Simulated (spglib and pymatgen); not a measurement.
```cif
data_Cu2Ti4
_chemical_formula_sum 'Ti4 Cu2'
_space_group_name_H-M_alt 'I4/mmm'
_space_group_IT_number 139
_space_group_name_Hall '-I 4 2'
_cell_length_a 2.92855
_cell_length_b 2.92855
_cell_length_c 10.64768
_cell_angle_alpha 90.000
_cell_angle_beta 90.000
_cell_angle_gamma 90.000
loop_
_atom_site_label
_atom_site_type_symbol
_atom_site_symmetry_multiplicity
_atom_site_Wyckoff_symbol
_atom_site_fract_x
_atom_site_fract_y
_atom_site_fract_z
_atom_site_occupancy
Ti1 Ti 4 e 0.00000 0.00000 0.33864 1
Cu1 Cu 2 a 0.00000 0.00000 0.00000 1
```

Task: Compute the powder pattern for Cu Kα radiation (λ = 1.54184 Å).

Result: Simulated powder pattern, Cu Kα, λ = 1.54184 Å (kinematic, ideal powder, no thermal factors, no anomalous dispersion; the 30 strongest lines at most, above 1 %, up to 2θ = 90°):

```csv
2θ (°),d (Å),I/Imax (%),hkl
16.65,5.324,5.5,(002)
31.69,2.824,2.6,(101)
39.91,2.259,100,(103)
43.71,2.071,38,(110)
47.09,1.930,1.8,(112)
51.50,1.775,11,(006)
53.18,1.722,2.2,(105)
63.54,1.464,11,(200)
69.80,1.348,16,(116)
77.72,1.229,23,(213)
86.09,1.129,8.7,(206)
89.30,1.097,7.8,(109)
```

The structure is the DFT-relaxed one (GGA, GGA+U or r2SCAN) of Materials Project entry mp-742. By spglib and pymatgen, symprec 0.01 Å.
